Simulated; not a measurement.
MnS:
```
CELL_PARAMETERS angstrom
      1.83075     1.05698     5.94448
     -1.83075     1.05698     5.94448
      0.00000    -2.11397     5.94448
ATOMIC_POSITIONS crystal
  Mn 0.00000 0.00000 0.00000
  S  0.75000 0.75000 0.75000
  Mn 0.50000 0.50000 0.50000
  S  0.25000 0.25000 0.25000
```
Starting moments (μB, in the order of the atoms Mn S Mn S): 4.5 0.0 -4.5 0.0.

Relaxed with r²SCAN.

Task: Which orbitals make up the states near the band edges at the r²SCAN level (PAW)?

Result: Top 1 eV of the valence band: S 3p 49 %, Mn 3d 46 %. Bottom 1 eV of the conduction band: Mn 3d 83 %, Mn 4s 5 %, outside the projected shells 8 %. Projections are on Löwdin-orthogonalised atomic valence shells; empty p or d shells of many metals are not among them.

Task: Tabulate the density of states.

Result: States/eV per cell of 4 atoms, in 0.25 eV bins, energy from the valence-band maximum.

```csv
E (eV),total,Mn 3d,S 3p,Mn 4s
-7.90,0.00,0.00,0.00,0.00
-7.65,0.00,0.00,0.00,0.00
-7.40,0.00,0.00,0.00,0.00
-7.15,0.00,0.00,0.00,0.00
-6.90,0.00,0.00,0.00,0.00
-6.65,0.00,0.00,0.00,0.00
-6.40,0.24,0.03,0.16,0.05
-6.15,0.89,0.12,0.60,0.16
-5.90,1.51,0.22,1.02,0.24
-5.65,2.89,0.49,1.94,0.41
-5.40,4.86,0.75,3.58,0.42
-5.15,2.59,0.44,1.89,0.18
-4.90,1.32,0.32,0.86,0.08
-4.65,3.11,1.00,1.94,0.08
-4.40,4.20,1.82,2.24,0.06
-4.15,8.13,4.45,3.52,0.06
-3.90,4.93,2.31,2.48,0.05
-3.65,3.21,1.41,1.68,0.04
-3.40,3.77,1.90,1.76,0.04
-3.15,4.17,2.33,1.75,0.03
-2.90,5.17,3.62,1.41,0.06
-2.65,6.04,4.80,1.13,0.06
-2.40,6.84,5.17,1.49,0.11
-2.15,4.48,2.53,1.81,0.06
-1.90,2.01,0.88,1.07,0.02
-1.65,1.36,0.46,0.85,0.02
-1.40,1.36,0.61,0.62,0.07
-1.15,2.94,1.49,1.21,0.10
-0.90,5.30,2.57,2.46,0.06
-0.65,4.46,2.01,2.22,0.03
-0.40,2.06,0.85,1.11,0.02
-0.15,0.13,0.04,0.09,0.00
0.10,0.00,0.00,0.00,0.00
0.35,0.00,0.00,0.00,0.00
0.60,0.00,0.00,0.00,0.00
0.85,0.00,0.00,0.00,0.00
1.10,0.00,0.00,0.00,0.00
1.35,0.00,0.00,0.00,0.00
1.60,0.01,0.00,0.00,0.00
1.85,1.84,1.53,0.05,0.04
2.10,3.36,2.80,0.08,0.12
2.35,4.33,3.60,0.08,0.28
2.60,5.59,4.60,0.18,0.37
2.85,5.90,4.84,0.28,0.40
3.10,9.34,8.02,0.46,0.43
3.35,3.93,2.91,0.49,0.21
3.60,4.47,3.31,0.62,0.15
3.85,1.65,1.10,0.25,0.14
4.10,0.93,0.43,0.12,0.21
4.35,0.76,0.20,0.09,0.29
4.60,0.98,0.17,0.12,0.36
4.85,1.19,0.17,0.14,0.39
5.10,1.46,0.17,0.17,0.42
5.35,2.10,0.19,0.20,0.52
5.60,2.51,0.21,0.24,0.61
5.85,2.43,0.19,0.26,0.62
6.10,1.92,0.15,0.24,0.55
6.35,1.23,0.09,0.16,0.38
6.60,1.53,0.07,0.11,0.20
```

Space group R-3m (nearly rock salt). The cell lies within 0.08 Å of space group Fm-3m (rock salt), so the lower symmetry may be a remainder of the relaxation or due to the spin order. The r²SCAN relaxation kept the symmetry of its start, as lowered by the spin order. Magnetic state: antiferromagnetic, chosen from 3 collinear starts compared on coarse meshes (ties went to the first, and starts can fall back to one state), not a proven ground state. Other orbital occupations within this spin state were not tried. No Hubbard U is applied.

Potentials: the later of the program's two PAW sets.
